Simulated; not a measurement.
The relaxed structure here is a generated cell of WC: the first start was made by placing the elements on the sites of a structure type, and the end was not matched to a known phase here, so it may be hypothetical. Known forms of WC include space group No. 187.

One stationary structure of WC. All values below come from PBE (plane waves to 420 eV, PAW, scalar-relativistic).

```
CELL_PARAMETERS angstrom
      3.52982     0.00000     0.00000
     -1.76491     3.05691     0.00000
      0.00000     0.00000    13.65161
ATOMIC_POSITIONS crystal
  W  0.33333 0.66667 0.75000
  W  0.66667 0.33333 0.25000
  W  0.33333 0.66667 0.09321
  W  0.66667 0.33333 0.59321
  W  0.66667 0.33333 0.90679
  W  0.33333 0.66667 0.40679
  C  0.33333 0.66667 0.25000
  C  0.66667 0.33333 0.75000
  C  0.00000 0.00000 0.09785
  C  0.00000 0.00000 0.59785
  C  0.00000 0.00000 0.90215
  C  0.00000 0.00000 0.40215
```

Problem. Determine the symmetry and give the standard cell with its independent sites.

Solution. Space group P6₃/mmc (No. 194); a = b = 3.530 Å, c = 13.652 Å, α = β = 90.00°, γ = 120.00°

```tsv
atom	site	symmetry	x	y	z
W	2d	-6m2	0.6667	0.3333	0.2500
W	4f	3m.	0.3333	0.6667	0.0932
C	2c	-6m2	0.3333	0.6667	0.2500
C	4e	3m.	0.0000	0.0000	0.0979
```

Problem. Give the shortest distances between elements (the closest pairs, up to four, under 3.6 Å).

Solution. C–W 2.04 Å; C–C 2.67 Å; W–W 2.96 Å.

- Volume per atom: 12.28 Å³
- Band gap: zero (metallic)
- Density of states at the Fermi level: about 0.24 states/eV/atom (0.05 eV Fermi–Dirac broadening, 12×12×3 k-mesh)

No spin polarisation in the result.

The run could not lose the symmetry of its start: the end is stationary, and may be a saddle point rather than a minimum.
